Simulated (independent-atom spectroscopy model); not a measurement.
Model calculation of the specular X-ray reflectivity by Parratt recursion with Névot-Croce roughness and Henke factors; no beam divergence or background; θ is the grazing angle of incidence, not 2θ. Photon energy 10000 eV (λ = 1.2398 Å).

Question: A film of PbS lies on SiO₂ (density 2.2 g/cm³, roughness 0.3 nm). What thickness, density and surface roughness give this curve?

(θ (°), log₁₀ R): (0.100, -0.03), (0.150, -0.05), (0.200, -0.21), (0.250, -0.40), (0.300, -0.66), (0.350, -0.98), (0.400, -1.39), (0.450, -1.92), (0.500, -2.63), (0.550, -3.00), (0.600, -2.68), (0.650, -2.52), (0.700, -2.51), (0.750, -2.61), (0.800, -2.81), (0.850, -3.12), (0.900, -3.58), (0.950, -4.08), (1.000, -3.94), (1.050, -3.64), (1.100, -3.49), (1.150, -3.46), (1.200, -3.54), (1.250, -3.71), (1.300, -3.99), (1.350, -4.40), (1.400, -4.80), (1.450, -4.63), (1.500, -4.34), (1.550, -4.19), (1.600, -4.15), (1.650, -4.21), (1.700, -4.36), (1.750, -4.60), (1.800, -4.97), (1.850, -5.31), (1.900, -5.20), (1.950, -4.94), (2.000, -4.78), (2.050, -4.73), (2.100, -4.77), (2.150, -4.90), (2.200, -5.11), (2.250, -5.43), (2.300, -5.72), (2.350, -5.68), (2.400, -5.46), (2.450, -5.31), (2.500, -5.25), (2.550, -5.28), (2.600, -5.38), (2.650, -5.57), (2.700, -5.84), (2.750, -6.10), (2.800, -6.11), (2.850, -5.95), (2.900, -5.81), (2.950, -5.74), (3.000, -5.76), (3.050, -5.85)

Answer: The curve was made with thickness 7.74 nm, density 6.62 g/cm³ and roughness 0.22 nm. In a fit the fringe spacing fixes the thickness, the fringe contrast, and the critical angle where the film's is the higher one, the density, and the decay at high angle the roughness. Three successive clear minima on this grid, from 1.85° to 2.8°, give λ/(2Δsin θ) ≈ 7.5 nm without a refraction correction.
